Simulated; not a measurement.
Computed with an electronic-structure code (plane waves, PAW, 600 eV cutoff): PBEsol, scalar-relativistic, no spin polarisation, 8×8×8 k-mesh, Gaussian smearing of 0.05 eV; PAW files: the program's generated set soft_2.

A crystal of composition XPd2, relaxed at this level of theory, gives this pattern between 10° and 80°.

Cu Kα1 powder pattern (kinematic, no thermal factors).
```tsv
2θ (°)	relative intensity
22.99	10
30.42	100
39.91	14
40.38	42
46.56	4
46.98	2
51.39	23
58.08	28
63.30	2
63.64	2
66.64	11
67.31	21
73.43	7
77.81	2
```

Task: Which lattice and cell does the pattern come from?

Result: Hexagonal, space group P6/mmm (No. 191), a = 4.463 Å, b = 4.463 Å, c = 4.514 Å, α = 90.00°, β = 90.00°, γ = 120.00°. The line positions fix the lattice at most, not the space group, and lines under 1 % of the strongest aren't listed; this is the group of the computed cell.

A compound XPd2 has these computed properties.

```json
{
  "Band gap": "zero (metallic)",
  "Density of states at the Fermi level": "0.16 states/(eV·atom)",
  "Formation energy from the elements (0 K, uncorrected)": "-0.33 eV/atom",
  "Bulk modulus (Birch–Murnaghan)": "57 GPa",
  "Pressure derivative B0′": "2.8"
}
```

Sites: X on 1a, Pd on 2d.

Task: Which element is X?
A. Fr
B. Ra
C. Th
D. Ac

Result: B. X is Ra, so the compound is RaPd2.

The start was a prototype's sites filled with these elements, not a measured cell.

These numbers lack spin–orbit coupling.

Wall times with 3 atoms in the input, where recorded: PBEsol fixed-volume relaxation (4 runs), 25 to 33 s each; PBEsol single point, 33 s. They ran on 4 threads (processor not recorded). Launch command: `dft run input.yaml --threads 4 --pin off --max-ram 4096MiB --backend cpu --events-out ev --progress --plain --runs-dir out`. This isn't a like-for-like benchmark. The program was a development build.
